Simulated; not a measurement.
AlInSb2 (P-4m2) from a database of computed structures, relaxed with r2SCAN, was run under altered settings. All numbers are computed, without spin polarisation but where a row says otherwise.

```
CELL_PARAMETERS angstrom
4.49789 0.00000 0.00000
0.00000 4.49789 0.00000
0.00000 0.00000 6.35852
ATOMIC_POSITIONS crystal
Al 0.00000 0.00000 0.00000
In 0.50000 0.50000 0.50000
Sb 0.00000 0.50000 0.23303
Sb 0.50000 0.00000 0.76697
```

The base run's other keys:
```yaml
kpoints:
  mp_grid: { grid: [4, 4, 2] }
hamiltonian:
  xc: hse06
scf:
  occupations: { method: fixed }
  n_extra_bands: 5
```

It takes 18 iterations with 2477 plane waves at 420 eV and 12 k points, and leaves a mean stress of -0.18 GPa. The gap over this mesh is 1.193 eV. It ran on 4 threads of Intel(R) Xeon(R) Processor @ 2.50GHz (Skylake/Cascade Lake), on a shared host.

Outcomes, with energy and stress as changes against the base:
```tsv
setting	outcome	ΔF (meV/atom)	Δ mean stress (GPa)	gap on the mesh (eV)	iterations	wall time
PBE hybrid, exx coeff 1.0, omega 0.2078 1/Å	converged	–	-3.7	3.405	25	98 s
hamiltonian.xc: hiss	refused	–	–	–	–	4.7 s
PBE hybrid, exx coeff 0.3, omega 0.1 1/Å	converged	–	-0.5	1.676	20	85 s
basis.ecutrho_ratio: 8	converged	0.0	0.0	1.193	18	77 s
```
A dash marks a value that wasn't obtained or can't be compared. Stress is positive in compression. The base took 83 s. The base's mesh is coarse for a hybrid, so its own values aren't converged.

- PBE hybrid, exx coeff 1.0, omega 0.2078 1/Å. That is 100 % exact exchange, screened with ω = 0.2078 1/Å, against HSE06's 25 % screened at 0.208 1/Å. The mean stress moves by -3.7 GPa and the gap on the mesh by +2.212 eV (to 3.405). Totals of different functionals aren't comparable.
- hamiltonian.xc: hiss. It is rejected at once. Error: inconsistent input (scf.exx.singularity, hamiltonian.xc): left to auto with a screened hybrid — auto would keep the own limit of the kernel of several ranges that all end (none), and with it the interaction's periodic images, which move energies and levels by what the mesh and the cell leave; type `singularity […]
- PBE hybrid, exx coeff 0.3, omega 0.1 1/Å. That is 30 % exact exchange, screened with ω = 0.1 1/Å, against HSE06's 25 % screened at 0.208 1/Å. The mean stress moves by -0.5 GPa and the gap on the mesh by +0.483 eV (to 1.676). Totals of different functionals aren't comparable. The program warns that on this mesh the truncation of the exchange isn't bounded, so part of the change can be an error of the mesh.

Within 1 meV an atom, 0.1 GPa and 0.005 eV of the base stay: basis.ecutrho_ratio: 8.

Spin-orbit coupling is left out, which matters wherever the heavy atoms make up the band edges.

The program warns that its thresholds are loose for a hybrid's stress.

The meshes of the hybrids are coarse, so their gaps aren't converged to the digits shown.
